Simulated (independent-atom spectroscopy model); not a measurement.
## X-ray reflectivity of InP / SiC

Calculated: specular X-ray reflectivity by Parratt recursion with Névot-Croce roughness and Henke factors; no beam divergence or background; θ is the grazing angle of incidence, not 2θ. Photon energy 8047.8 eV; layers from the top.

```
layer  density (g/cm³)  thickness (nm)  roughness of its top (nm)
  InP             4.61            53.6                       0.21
  SiC             3.21       substrate                       0.87
```

```tsv
θ (°)	log₁₀ R
0.07	-0.02
0.09	-0.02
0.11	-0.03
0.13	-0.04
0.15	-0.04
0.17	-0.05
0.19	-0.06
0.21	-0.07
0.23	-0.09
0.25	-0.12
0.27	-0.17
0.29	-0.31
0.31	-0.62
0.33	-0.90
0.35	-1.05
0.37	-1.22
0.39	-1.45
0.41	-1.43
0.43	-1.64
0.45	-1.80
0.47	-1.75
0.49	-1.91
0.51	-2.11
0.53	-2.04
0.55	-2.09
0.57	-2.32
0.59	-2.35
0.61	-2.29
0.63	-2.43
0.65	-2.61
0.67	-2.54
0.69	-2.53
0.71	-2.71
0.73	-2.82
0.75	-2.73
0.77	-2.76
0.79	-2.95
0.81	-2.99
0.83	-2.91
0.85	-2.97
```

The reflectivity stays below one half from 0.29° on. Away from its ends the grid shows 7 minima deeper than 0.02 in log₁₀ R, and log₁₀ R is -3.0 at 0.85°.
